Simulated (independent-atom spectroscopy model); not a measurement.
## Y₆IrI₁₀: electron backscattering and penetration

Material: Y₆IrI₁₀, density 5.082 g/cm³ (from a DFT-relaxed cell). Monte Carlo simulation with 6000 electron tracks, free-atom Dirac elastic cross sections and the Joy-Luo stopping power; no straggling, secondaries or channelling.

Beam tilt 60° from the normal.

| beam (keV) | backscatter coefficient | mean exit energy / beam energy | depth holding 99 % of tracks (nm) | median deposition depth (nm) | radius holding 90 % of exits (nm) |
| --- | --- | --- | --- | --- | --- |
| 10 | 0.58 | 0.80 | 570 | 150 | 330 |
| 25 | 0.58 | 0.82 | 2500 | 660 | 1400 |
| 30 | 0.59 | 0.82 | 3300 | 870 | 1900 |

Run: 1.9 s of CPU time on 1 thread of Intel(R) Xeon(R) Processor @ 2.60GHz (shared host), peak memory 0.87 GiB.
